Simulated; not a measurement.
**Question.** Each is relaxed and computed with PBE in a plane-wave PAW code. Which is the only metal?
A. BeS, NiAs type
B. MoP, NiAs type
C. AlP, P6_422 (Al on 3c, P on 3d)
D. TlBr, NiAs type

**Answer.** B, MoP, NiAs type. MoP: metal; AlP: gap 0.95 eV (indirect); BeS: gap 1.44 eV (indirect); TlBr: gap 1.92 eV (direct). Constructed cells (a structure type filled with these elements, in neither database checked): MoP, NiAs type; BeS, NiAs type; TlBr, NiAs type. Typed or built starts, not in the databases checked: AlP, P6_422 (Al on 3c, P on 3d). Not the usual ambient phase: AlP, P6_422 (Al on 3c, P on 3d). Unstable at this level: BeS, NiAs type. All cells were relaxed under the symmetry of their starts (and spin orders); stability against distortions was not tested throughout. Rows with no word on spin ran without spin polarisation. Spin–orbit coupling is left out wherever it is not named.

Potentials: the later of the program's two PAW sets.
